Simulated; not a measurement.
## Data sheet: TaSe2 (DFT)

TaSe$_{2}$:
```yaml
crystal:
  lattice:
    - [3.41669, 0.00000, 0.00000]
    - [-1.70835, 2.95894, 0.00000]
    - [0.00000, 0.00000, 13.01773]
  atoms:
    - { symbol: Ta, position: [0.33333, 0.66667, 0.25000] }
    - { symbol: Ta, position: [0.66667, 0.33333, 0.75000] }
    - { symbol: Se, position: [0.33333, 0.66667, 0.87829] }
    - { symbol: Se, position: [0.66667, 0.33333, 0.12171] }
    - { symbol: Se, position: [0.66667, 0.33333, 0.37829] }
    - { symbol: Se, position: [0.33333, 0.66667, 0.62171] }
```

Space group P6_3/mmc (No. 194); conventional cell a = b = 3.417 Å, c = 13.018 Å, α = β = 90.00°, γ = 120.00°.

Method: PBEsol in a plane-wave PAW code. The cell and atoms are relaxed at this level. Other levels are named where they apply.

**Cell and energy**

```json
{
  "volume_per_atom": "21.93 Å³",
  "density": "8.55 g/cm³",
  "Formation energy from the elements (no fitted shifts)": "-0.83 eV/atom"
}
```

**Electronic structure**

```json
{
  "electronic_character": "metallic (no gap)",
  "Density of states at the Fermi level": "0.96 states/eV per atom (mean over ±0.08 eV)"
}
```

**Magnetism**

```json
{
  "magnetic_order": "non-magnetic (starting moments vanished)"
}
```

**Mechanics**

```json
{
  "Elastic constants (relaxed ions, GPa)": "C11 = 157, C12 = 49.7, C13 = 3.8, C33 = 31.8, C44 = 6.1",
  "mechanical_stability": "stable (all eigenvalues of C positive)",
  "hill_bulk_and_shear_moduli": "38.4 and 22.2 GPa",
  "Young's modulus": "55.8 GPa",
  "Poisson's ratio": "0.26",
  "debye_temperature_from_the_elastic_constants": "190 K"
}
```

The workflow started from a Materials Project entry (that database holds measured and hypothetical structures alike); the Crystallography Open Database files this formula in space group No. 194, but the cells were not matched. Its standing as an ambient phase is unchecked. The cell was relaxed with PBEsol under the symmetry of its start; its stability against distortions is not shown here. The workflow began spin-polarised and lost its moments. A crystal of weakly bound layers computed without a dispersion correction: the cell and the soft elastic constants depend strongly on that. As this level gives no gap, shear constants depend on the k-mesh and smearing (Fermi–Dirac, 0.1 eV here). The references are the lowest solids computed at this level, not always the standard phases. Scalar-relativistic: spin–orbit coupling is off unless named, which matters more the heavier the elements.

Potentials: the later of the program's two PAW sets.
